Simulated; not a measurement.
Here is the system:

SrGa₄:
```cif
data_Ga4Sr
_chemical_formula_sum 'Sr1 Ga4'
_space_group_name_H-M_alt 'P 1'
_space_group_IT_number 1
_cell_length_a 6.19023
_cell_length_b 6.19023
_cell_length_c 6.19023
_cell_angle_alpha 138.067
_cell_angle_beta 138.067
_cell_angle_gamma 60.800
loop_
_space_group_symop_operation_xyz
  'x, y, z'
loop_
_atom_site_label
_atom_site_type_symbol
_atom_site_fract_x
_atom_site_fract_y
_atom_site_fract_z
_atom_site_occupancy
Sr1 Sr 0.00000 0.00000 0.00000 1
Ga1 Ga 0.61771 0.61771 0.00000 1
Ga2 Ga 0.38229 0.38229 0.00000 1
Ga3 Ga 0.75000 0.25000 0.50000 1
Ga4 Ga 0.25000 0.75000 0.50000 1
```

This is the r²SCAN-relaxed structure.

**Question.** All from DFT-r²SCAN with PAW potentials, unless another level is named. Estimate the formation energy from the elements (no fitted shifts).

**Answer.** -0.48 eV/atom.

**Question.** What about the density of states at the Fermi level?

**Answer.** 0.16 states/eV per atom (mean over ±0.08 eV).

Space group I4/mmm. The workflow started from a Materials Project entry (that database holds measured and hypothetical structures alike); the Crystallography Open Database files this formula in space group No. 139, but the cells were not matched. Its standing as an ambient phase is unchecked. The cell was relaxed with r²SCAN under the symmetry of its start; whether a distortion lowers the energy is not shown. The references are the lowest solids computed at this level, not always the standard phases. Scalar-relativistic: spin–orbit coupling is off unless named, which matters more the heavier the elements.

Potentials: the later of the program's two PAW sets.
